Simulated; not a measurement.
**CoSiW: competing structures**

Computed with DFT PBE, scalar-relativistic, plane waves, PAW. All cells share a 420 eV cutoff and Γ-centred k meshes spaced at most about 0.3 Å⁻¹ (about 0.25 or finer for metals, 2π included). Spin is collinear in cells that carry moments; the others ran without spin or lost their moments.

Energies over the elements count from the elements' standard structures at the same level, with no fitted energy shifts.

These are static total energies at zero pressure. Larger cells and other orderings weren't all tried, so the list isn't exhaustive. These runs have no spin–orbit coupling, which can matter for W. A magnetic state wasn't ruled out in cells without spin, among them P2/m. The magnetic state reached may not be the lowest.

Invented guesses were relaxed alike, and ends that match in structure, energy and magnetic state were merged. ΔE counts from the first row. Coordination counts Si atoms around Co and W (those within 1.25 times the shortest such distance or 1.15 times the sum of covalent radii). The ends were matched against large subsets of the Crystallography Open Database and the Materials Project, so a missing match doesn't prove that a structure is unreported.

| # | reached from | type and space group | atoms | Å³/atom | coordination | ΔE (meV/atom) | gap on mesh (eV) | moments | in databases |
| --- | --- | --- | --- | --- | --- | --- | --- | --- | --- |
| 1 | a relaxed cell, shaken at random and relaxed again | P2/m (No. 10) | 6 | 13.1 | Co 3, W 6 | 0 | 0.00 | none | no match |
| 2 | random cell | P4/nmm (No. 129) | 6 | 13.0 | Co 4, W 4 | 82 | 0.00 | none | no match |
| 3 | random cell | P4/mmm (No. 123) | 3 | 16.1 | Co 2, W 8 | 994 | 0.00 | none | no match |
| 4 | random cell | P4/mmm (No. 123) | 3 | 16.3 | Co 2, W 4 | 1072 | 0.00 | parallel, 1.1 μB | no match |

The lowest: Space group P2/m (No. 10), monoclinic, a = 2.736 Å, b = 4.013 Å, c = 7.233 Å, β = 96.9°. Co is surrounded by 3 Si at 2.34–2.38 Å, 1 Co at 2.57 Å, 4 W at 2.60–2.70 Å and 2 Co at 2.74 Å; Si on its first site is surrounded by 2 Co at 2.34 Å, 4 W at 2.63 Å, 2 Si at 2.74 Å and 4 W at 2.88 Å; Si on its second site is surrounded by 4 Co at 2.38 Å, 2 W at 2.60 Å, 2 Si at 2.74 Å and 2 W at 2.78 Å; W is surrounded by 4 Co at 2.60–2.70 Å, 6 Si at 2.60–2.88 Å, 3 W at 2.61–2.74 Å and 1 W at 3.39 Å. Its energy over the elements is −0.12 eV/atom. It lies below the elements, which doesn't yet make it stable against other compounds or structures. An observed structure of this formula, if there is one, may be missing.

```
Co Si W
1.0
     2.73644    0.00000    0.00000
     0.00000    4.01287    0.00000
    -0.86658    0.00000    7.18050
Co Si W
2 2 2
Direct
  0.95549 0.00000 0.67475
  0.04451 0.00000 0.32525
  0.00000 0.00000 0.00000
  0.00000 0.50000 0.50000
  0.53826 0.50000 0.82161
  0.46174 0.50000 0.17839
```

The second: Space group P4/nmm (No. 129), tetragonal, a = 3.444 Å, c = 6.597 Å. Co is surrounded by 4 Si at 2.28 Å and 5 W at 2.54–2.65 Å; Si is surrounded by 4 Co at 2.28 Å, 4 Si at 2.44 Å and 4 W at 3.08 Å; W has 5 Co at 2.54–2.65 Å, 4 W at 2.85 Å, 4 Si at 3.08 Å and 4 W at 3.44 Å. Counting Si atoms around Co and W, the first has Co 3, W 6 and the second has Co 4, W 4. The second holds Si–Si nets (shortest 2.44 Å); in the first the shortest Si–Si distance is 2.74 Å, near bonding range too. Shaken at random and relaxed again, row 3 falls into row 1, 0.99 eV/atom lower, so it is a saddle point or a shallow minimum. Cells without such a test can be saddle points. Some structure types and database cells were kept out of the candidates from the start, so a known form may be missing.
